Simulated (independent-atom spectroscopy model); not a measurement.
# X-ray reflectivity of Co / CeO₂ / MoSe₂ / Al₂O₃

Simulated: specular X-ray reflectivity by Parratt recursion with Névot-Croce roughness and Henke factors; no beam divergence or background; θ is the grazing angle of incidence, not 2θ. Photon energy 6930.3 eV; layers from the top.

```tsv
layer	density (g/cm³)	thickness (nm)	roughness of its top (nm)
Co	8.07	5.29	0.1
CeO₂	6.47	17.8	0.16
MoSe₂	6.36	8.58	0.88
Al₂O₃	3.95	substrate	0.92
```

```csv
θ (°),log₁₀ R
0.09,-0.01
0.13,-0.01
0.17,-0.01
0.21,-0.02
0.25,-0.03
0.29,-0.04
0.33,-0.06
0.37,-0.12
0.41,-0.30
0.45,-0.47
0.49,-0.75
0.53,-0.89
0.57,-0.98
0.61,-1.26
0.65,-1.49
0.69,-1.53
0.73,-1.71
0.77,-1.99
0.81,-2.11
0.85,-2.26
0.89,-2.55
0.93,-2.64
0.97,-2.63
1.01,-2.85
1.05,-3.05
1.09,-2.87
1.13,-2.79
1.17,-2.91
1.21,-2.97
1.25,-2.89
1.29,-2.86
1.33,-2.93
1.37,-2.97
1.41,-2.97
1.45,-3.03
1.49,-3.12
1.53,-3.18
1.57,-3.20
1.61,-3.29
1.65,-3.43
1.69,-3.55
1.73,-3.60
1.77,-3.68
1.81,-3.83
1.85,-3.94
1.89,-3.98
1.93,-4.02
1.97,-4.05
2.01,-4.03
2.05,-4.00
2.09,-3.98
2.13,-3.97
2.17,-3.93
2.21,-3.91
2.25,-3.91
2.29,-3.93
2.33,-3.94
2.37,-3.95
2.41,-3.98
2.45,-4.02
```

The reflectivity stays below one half from 0.41° on. Away from its ends the grid shows 3 minima deeper than 0.02 in log₁₀ R, and log₁₀ R is -4.0 at 2.45°.
